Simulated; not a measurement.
ZnO:
```yaml
crystal:
  lattice:
    - [3.23124, 0.00000, 0.00000]
    - [-1.61562, 2.79833, 0.00000]
    - [0.00000, 0.00000, 5.21507]
  atoms:
    - { symbol: Zn, position: [0.66667, 0.33333, 0.50064] }
    - { symbol: Zn, position: [0.33333, 0.66667, 0.00064] }
    - { symbol: O, position: [0.66667, 0.33333, 0.87967] }
    - { symbol: O, position: [0.33333, 0.66667, 0.37967] }
```

x, y and z are the axes in which the lattice vectors are written.

### Question
Give the high-frequency dielectric tensor and the Born effective charge tensors of the independent atoms from DFPT, plane-wave PAW PBEsol.

### Answer

ε∞:
```
5.30  0.00  0.00
0.00  5.30  0.00
0.00  0.00  5.35
```
Z* of atom 1 (Zn), rows: field, columns: displacement, in e:
```
2.11  0.00  0.00
0.00  2.11  0.00
0.00  0.00  2.16
```
Z* of atom 3 (O), rows: field, columns: displacement, in e:
```
-2.11   0.00   0.00
 0.00  -2.11   0.00
 0.00   0.00  -2.16
```

Space group P6_3mc (wurtzite). The cell was relaxed with PBEsol under the symmetry of its start.

Potentials: the earlier of the program's two PAW sets. The files were generated under PBE; for other functionals the program regenerates the frozen cores, and for LDA and PBEsol the local potential too.
